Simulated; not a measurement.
input.yaml

```yaml
crystal:
  lattice:
    - [0.0, 3.3796863854, 3.3796863854]
    - [3.3796863854, 0.0, 3.3796863854]
    - [3.3796863854, 3.3796863854, 0.0]
  atoms:
    - { symbol: Sc, position: [0.0, 0.0, 0.0] }
    - { symbol: Au, position: [0.25, 0.25, 0.25] }
    - { symbol: Au, position: [0.75, 0.75, 0.75] }
    - { symbol: Au, position: [0.5, 0.5, 0.5] }
basis:
  ecutwfc: 420
kpoints:
  mp_grid: { grid: [12, 12, 12] }
hamiltonian:
  xc: pbesol
scf:
  occupations: { method: gaussian, width: 0.1 }
output:
  forces: true
  stress: true
  eigenvalues: true
```

Launched with
```bash
dft run input.yaml --threads 1 --pin off --max-ram 1331MiB --backend cpu --events-out ev --progress --plain --runs-dir out
```

The calculation used DFT PBEsol, scalar-relativistic, plane waves, PAW.

From the run's log, abridged:

```
Pseudopotentials: kind: paw
Pseudopotential: Sc, paw, valence charge 11, recommended cutoff 420 eV (normal)
Pseudopotential: Au, paw, valence charge 19, recommended cutoff 420 eV (normal)
Functional definition: PBEsol
Crystal: 4 atoms, lattice volume = 77.207 Å³
Basis set: ecut = 420 eV, 1459 PW (Γ), exchange–correlation on 64×64×64 points (8 copies of the dense FFT grid, shifted against one another)
Bands: 41, of which v1, the nominal top of the filled ones, is band 34 counted from 1 (33 counted from 0)
Symmetry: 48 space group operations
Space group: Fm-3m (ITA 225), of the structure as read, at distance tolerance 4.3e-5 Å
k-points: 72 of 1728
Initial density: superposition of atomic densities (neutral atoms: chi_scale 0, normalization atom), corrected by the library's trained network
Initial wavefunctions: pseudopotential atomic-orbital guess
Functional: x = pbesol(κ = 0.804, μ = 0.12345679), c = pbesol(β = 0.046)
SCF iter   1: F=—  HF=-41134.893173 eV  |F-HF|=—  |Δ(HF+E_count)|=         —  Δρ=5.28e-3  dr2=2.04e-2  ethr=1.77e-3  ⟨swp⟩=4.2  Hψ=8926  notcnv=0
SCF iter   2: F=—  HF=-41134.889799 eV  |F-HF|=—  |Δ(HF+E_count)|=   3.37e-3  Δρ=2.22e-3  dr2=3.44e-3  ethr=3.00e-5  ⟨swp⟩=2.2  Hψ=5033  notcnv=0  defer=1
SCF iter   3: F=—  HF=-41134.888777 eV  |F-HF|=—  |Δ(HF+E_count)|=   1.02e-3  Δρ=5.33e-4  dr2=1.36e-4  ethr=5.05e-6  ⟨swp⟩=2.0  Hψ=4324  notcnv=0  defer=1
SCF iter   4: F=—  HF=-41134.888781 eV  |F-HF|=—  |Δ(HF+E_count)|=   3.54e-6  Δρ=1.52e-4  dr2=1.75e-5  ethr=2.00e-7  ⟨swp⟩=2.1  Hψ=4237  notcnv=0  defer=1
SCF iter   5: F=—  HF=-41134.888783 eV  |F-HF|=—  |Δ(HF+E_count)|=   2.69e-6  Δρ=4.40e-5  dr2=1.12e-6  ethr=2.58e-8  ⟨swp⟩=2.2  Hψ=4613  notcnv=0  defer=1
SCF iter   6: F=-41134.888783 eV  HF=-41134.888783 eV  |F-HF|=3.46e-8  |Δ(HF+E_count)|=   5.33e-8  Δρ=1.09e-5  dr2=8.49e-8  ethr=1.47e-10  ⟨swp⟩=7.7  Hψ=12169  notcnv=0
SCF 1 converged in 6 iterations: F = -41134.888783 eV  dr2 = 8.49e-8
SCF converged after 6 iterations
Free energy (F): -41134.888783 eV
Harris-Foulkes:  -41134.888783 eV  (|F-HF|=3.46e-8)
Internal energy: -41134.879976 eV  (E = F + TS)
E sigma→0 (E₀):  -41134.884380 eV
Entropy (-TS):   -0.008807 eV (-2.202 meV/atom)
Fermi energy:    16.383372 eV
--- Per-component energies (eV) ---
  E_band       = -961.498167
  E_kinetic    = 2069.957444
  E_local      = -6726.367412  (includes V_loc(G=0)·N_el)
  E_nonlocal   = 310.201141
  E_hartree    = 2770.315524
  E_xc         = -782.908323
  E_vxc        = -952.064291  (∫ρ·V_xc dr)
  E_paw        = -29626.462815  (= ΣΔE_a)
  E_vpaw       = -1203.881657  (= ΣTr[D̂ρ^β])
  E_aug_tail   = 0.004147  (compensation charges beyond the density's cutoff)
  E_ewald      = -9150.677144
  E_core_change = 1.057462  (= ΣΔE_core)
  E_smearing   = -0.008807  (= −TS)
--- Forces (eV/Å), atoms counted from 1 ---
  atom   1  Sc     0.00000000     0.00000000     0.00000000
  atom   2  Au     0.00000000     0.00000000     0.00000000
  atom   3  Au     0.00000000     0.00000000     0.00000000
  atom   4  Au     0.00000000     0.00000000     0.00000000
--- Stress (GPa, compression-positive) ---
      -10.148327       0.000000       0.000000
        0.000000     -10.148327       0.000000
        0.000000       0.000000     -10.148327
  P = ⅓ Tr σ = -10.1483 GPa (-101.483 kbar)
--- Band table (eV; the first three rows and the last of 72) ---
  k-point 0: bands = ["-89.2504", "-89.2495", "-89.0388", "-40.6318", "-40.6318", "-40.6318", "-40.6255", "-40.6255", "-40.6255", "-40.4118", "-40.4118", "-40.4118", "-33.6291", "-12.3147", "-12.3147", "-12.3147", "7.8754", "10.5347", "10.5347", "11.3802", "11.3802", "11.3802", "11.6283", "11.6283", "11.6283", "12.9939", "12.9939", "12.9939", "13.4237", "13.4237", "13.4438", "13.4438", "17.3630", "17.3630", "17.3630", "18.2775", "18.5517", "18.5517", "20.6892", "22.1519", "22.1519"]
  k-point 1: bands = ["-89.2504", "-89.2495", "-89.0388", "-40.6328", "-40.6319", "-40.6319", "-40.6254", "-40.6254", "-40.6243", "-40.4120", "-40.4117", "-40.4117", "-33.6290", "-12.3151", "-12.3147", "-12.3147", "7.9598", "10.5721", "10.5721", "11.2642", "11.3596", "11.3596", "11.6505", "11.6505", "11.7282", "12.9426", "12.9426", "12.9431", "13.4118", "13.4118", "13.4730", "13.4730", "16.9217", "17.3532", "17.3532", "18.4976", "18.4976", "18.6359", "20.3703", "22.1777", "22.1777"]
  k-point 2: bands = ["-89.2503", "-89.2496", "-89.0389", "-40.6341", "-40.6323", "-40.6323", "-40.6254", "-40.6254", "-40.6225", "-40.4126", "-40.4113", "-40.4113", "-33.6288", "-12.3163", "-12.3148", "-12.3148", "8.2067", "10.6808", "10.6808", "11.0938", "11.3180", "11.3180", "11.6983", "11.6983", "11.8570", "12.7985", "12.8090", "12.8090", "13.3832", "13.3832", "13.5344", "13.5344", "16.1121", "17.3152", "17.3152", "18.3732", "18.3732", "19.1304", "20.0076", "21.5931", "22.2306"]
  k-point 71: bands = ["-89.2499", "-89.2499", "-89.0389", "-40.6446", "-40.6337", "-40.6309", "-40.6309", "-40.6170", "-40.6170", "-40.4130", "-40.4130", "-40.4079", "-33.6279", "-12.3183", "-12.3183", "-12.3153", "10.4398", "10.4398", "10.4603", "10.8837", "11.3423", "11.7351", "11.7351", "12.1185", "12.1185", "12.2770", "12.3040", "12.9723", "13.3524", "13.3524", "13.9798", "14.1350", "14.6368", "14.6368", "15.0262", "18.0247", "18.0247", "18.2981", "18.4864", "18.8178", "23.0916"]
```

Self-consistency was reached.

Spin–orbit coupling is left out, which can shift energies with elements as heavy as these.

Run time: the PBEsol single point behind this (4 atoms in its input) took 18 s (wall time) on one thread (processor not recorded). The program was a development build.
